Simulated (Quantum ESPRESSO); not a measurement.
```
MgZnS2
1.0
    3.89972     0.00000     0.00000
    0.00000     3.89972     0.00000
    0.00000     0.00000     5.53406
Mg Zn S
1 1 2
Direct
  0.50000   0.50000   0.50000
  0.00000   0.00000   0.00000
  0.00000   0.50000   0.23759
  0.50000   0.00000   0.76241
```
Geometry: a computed entry of the Materials Project; it was not checked against measured cells. It is MgZnS2 in P-4m2; whether this form has been observed was not checked. Stability against distortions was not tested.

A lattice sum over point charges, one formal value an element (Mg +2, Zn +2, S -2), with no Sternheimer factor, costs far less than a self-consistent run. Taken along the main axis of each site's self-consistent tensor, it gives:

```tsv
site	V along that axis, point charges (a.u.)
Mg (atom 1)	-0.007
Zn (atom 2)	0.007
```

### Question
How do the values of PBE PAW (JTH datasets; density from pw.x of a modified build of Quantum ESPRESSO, gradients reconstructed from it by a script) compare?

### Answer
| site | Vzz, PAW (a.u.) | PAW over point charges |
|---|---|---|
| Mg | -0.037 | 5.3 |
| Zn | 0.080 | 11 |
  Cores are frozen. Against all-electron runs on small test molecules, this scheme's |Vzz| missed by +4 % on Zn, −3 % on S. Mg had no test against all-electron runs. Where η passes 0.9 the sign of Vzz means little.
